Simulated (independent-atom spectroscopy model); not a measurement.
**X-ray reflectivity of In₂O₃ / Cu / Si**

Calculated: specular X-ray reflectivity by Parratt recursion with Névot-Croce roughness and Henke factors; no beam divergence or background; θ is the grazing angle of incidence, not 2θ. Photon energy 10000 eV; layers from the top.

| layer | density (g/cm³) | thickness (nm) | roughness of its top (nm) |
| --- | --- | --- | --- |
| In₂O₃ | 6.4 | 2.68 | 0.23 |
| Cu | 8.63 | 25.1 | 0.89 |
| Si | 2.33 | substrate | 0.25 |

| θ (°) | log₁₀ R |
| --- | --- |
| 0.08 | -0.02 |
| 0.11 | -0.03 |
| 0.14 | -0.03 |
| 0.17 | -0.05 |
| 0.2 | -0.06 |
| 0.23 | -0.08 |
| 0.26 | -0.11 |
| 0.29 | -0.18 |
| 0.32 | -0.38 |
| 0.35 | -0.88 |
| 0.38 | -0.99 |
| 0.41 | -1.72 |
| 0.44 | -1.50 |
| 0.47 | -1.63 |
| 0.5 | -2.59 |
| 0.53 | -2.13 |
| 0.56 | -2.00 |
| 0.59 | -2.65 |
| 0.62 | -3.08 |
| 0.65 | -2.38 |
| 0.68 | -2.54 |
| 0.71 | -3.83 |
| 0.74 | -3.01 |
| 0.77 | -2.64 |
| 0.8 | -2.96 |
| 0.83 | -4.72 |
| 0.86 | -3.10 |
| 0.89 | -2.86 |
| 0.92 | -3.22 |
| 0.95 | -4.66 |
| 0.98 | -3.27 |
| 1.01 | -3.04 |
| 1.04 | -3.37 |
| 1.07 | -4.69 |
| 1.1 | -3.50 |
| 1.13 | -3.22 |
| 1.16 | -3.49 |
| 1.19 | -4.68 |
| 1.22 | -3.78 |
| 1.25 | -3.42 |
| 1.28 | -3.60 |
| 1.31 | -4.60 |
| 1.34 | -4.10 |
| 1.37 | -3.62 |
| 1.4 | -3.73 |
| 1.43 | -4.52 |
| 1.46 | -4.48 |
| 1.49 | -3.84 |
| 1.52 | -3.86 |
| 1.55 | -4.48 |

The reflectivity stays below one half from 0.32° on. Away from its ends the grid shows 10 minima deeper than 0.02 in log₁₀ R, and log₁₀ R is -4.5 at 1.55°.
